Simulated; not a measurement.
Li$_{2}$CeP$_{2}$:
```yaml
crystal:
  lattice:
    - [4.15187, 0.00000, 0.00000]
    - [-2.07594, 3.59563, 0.00000]
    - [0.00000, 0.00000, 6.65645]
  atoms:
    - { symbol: Li, position: [0.66667, 0.33333, 0.37877] }
    - { symbol: Li, position: [0.33333, 0.66667, 0.62123] }
    - { symbol: Ce, position: [0.00000, 0.00000, 0.00000] }
    - { symbol: P, position: [0.66667, 0.33333, 0.76872] }
    - { symbol: P, position: [0.33333, 0.66667, 0.23128] }
```

Relaxed with r²SCAN. Independent-particle spectrum: no excitons, no local fields, no scissors shift; 0.1 eV broadening; ε₁ of the summed bands alone.

Problem. Tabulate the dielectric function from r²SCAN (plane waves, PAW).

Solution. 

```tsv
E (eV)	ε₁ xx	ε₂ xx	ε₁ zz	ε₂ zz
0.0	14.77	0.00	10.40	0.00
0.3	15.09	0.00	10.54	0.00
0.6	16.25	0.00	11.04	0.00
0.9	19.62	0.08	12.36	0.06
1.2	24.75	11.21	14.73	2.16
1.5	14.38	14.16	13.64	6.10
1.8	15.04	19.54	13.19	10.09
2.1	4.21	17.91	6.29	8.38
2.4	1.48	11.61	6.27	7.41
2.7	3.48	8.44	6.95	7.43
3.0	3.24	10.40	5.27	6.55
3.3	-1.11	10.52	4.41	9.35
3.6	-1.08	5.21	3.61	4.92
3.9	0.90	3.21	4.26	4.94
4.2	3.27	3.04	4.61	4.64
4.5	4.84	3.96	5.80	4.73
4.8	4.64	4.53	6.78	5.25
5.1	5.72	6.99	6.39	8.69
5.4	4.53	9.20	4.20	9.67
5.7	2.18	9.52	2.80	9.85
6.0	0.50	10.00	1.86	9.40
6.3	-2.60	8.87	-0.53	9.80
6.6	-2.61	5.42	-2.08	7.24
6.9	-1.13	4.91	-0.83	6.94
7.2	-1.89	4.65	-2.69	7.83
7.5	-0.93	3.82	-3.81	4.90
7.8	-0.93	4.48	-3.01	3.49
8.1	-1.67	4.12	-2.37	3.15
8.4	-1.41	3.42	-2.01	2.67
8.7	-1.46	3.35	-1.78	2.42
9.0	-1.45	3.06	-1.44	2.19
9.3	-1.42	2.71	-1.22	1.91
9.6	-1.32	2.49	-0.85	2.03
9.9	-1.37	2.38	-0.83	1.85
10.2	-1.33	2.11	-0.71	1.84
10.5	-1.31	1.89	-0.75	1.73
10.8	-1.19	1.61	-0.52	1.60
11.1	-0.99	1.51	-0.48	1.67
11.4	-0.92	1.41	-0.42	1.61
11.7	-0.93	1.27	-0.52	1.80
12.0	-0.70	1.14	-0.54	1.40
```

Problem. From ε at 2.9 eV (xx: 3.73 + 10.01i), find n, k, the normal reflectivity and the absorption coefficient.

Solution. n = 2.68, k = 1.864, R = 37 %, α = 2kE/ħc = 550000 cm⁻¹.

With all bands, ε∞ without local fields is 14.8 (xx = yy), 10.4 (zz). DFPT, with local fields, gives 14.0 (xx = yy), 8.69 (zz).

Space group P-3m1. The first step of the workflow began from a Materials Project structure, measured or hypothetical; the Crystallography Open Database copy checked does not list it. Its standing as an ambient phase is unchecked. The cell was relaxed with r²SCAN under the symmetry of its start; of distortions, only those at the zone centre were tested. No spin polarisation was allowed. The 4f shell is in the valence. No Hubbard U is applied. Scalar-relativistic: spin–orbit coupling is off unless named, which matters more the heavier the elements.

Potentials: the later of the program's two PAW sets.
